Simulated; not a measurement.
# How far is this Zn3CdS4 from the hull?

Method: DFT PBE, scalar-relativistic, plane waves, PAW. All cells share a 420 eV cutoff and Γ-centred k meshes spaced at most about 0.3 Å⁻¹ (2π included). No spin polarisation.

Formation energies are uncorrected and refer to the elements' standard structures at the same level.

These are static total energies at zero pressure. The reference form of S is held partly by dispersion forces, which this level lacks.

The competitors are the elements and 10 reference phases of this chemical system (from databases or known types, among them Cd2S, CdS, CdS2, Zn3Cd, Zn3CdS4, ZnCd3S4, ZnCdS2, ZnS), relaxed at the same level; other known phases may be missing.

The candidate was reached from: Zn and Cd ordered on zinc blende sites.

```cif
data_structure
_symmetry_space_group_name_H-M 'P 1'
_symmetry_Int_Tables_number 1
_cell_length_a 3.9175
_cell_length_b 7.8764
_cell_length_c 5.5736
_cell_angle_alpha 90.000
_cell_angle_beta 90.000
_cell_angle_gamma 90.000
_cell_volume 171.98
loop_
_atom_site_label
_atom_site_type_symbol
_atom_site_fract_x
_atom_site_fract_y
_atom_site_fract_z
_atom_site_occupancy
Zn1 Zn 0.50000 0.25954 0.49952 1
Zn2 Zn 0.00000 0.50000 0.99897 1
Zn3 Zn 0.50000 0.74046 0.49952 1
Cd1 Cd 0.00000 0.00000 0.99807 1
S1 S 0.50000 0.00000 0.28644 1
S2 S 0.00000 0.26506 0.73804 1
S3 S 0.50000 0.50000 0.24139 1
S4 S 0.00000 0.73494 0.73804 1
```

Problem. Into what would it decompose?

Solution. Its formation energy is -0.770 eV/atom. The lowest competing mixture at this composition is this:

```csv
phase,space group,source,share of atoms,ΔE_f (eV/atom)
CdS,P6_3mc (No. 186),COD,0.2500,-0.660
ZnS,F-43m (No. 216),COD,0.7500,-0.822
```

The mixture lies at -0.781 eV/atom, and the candidate lies 11 meV/atom above it (12 meV/atom from unrounded values). The candidate matches no cell in the subsets of the Crystallography Open Database and the Materials Project at hand. That margin is within the range where metastable phases are often made. Whether it is a true minimum wasn't tested by phonons.
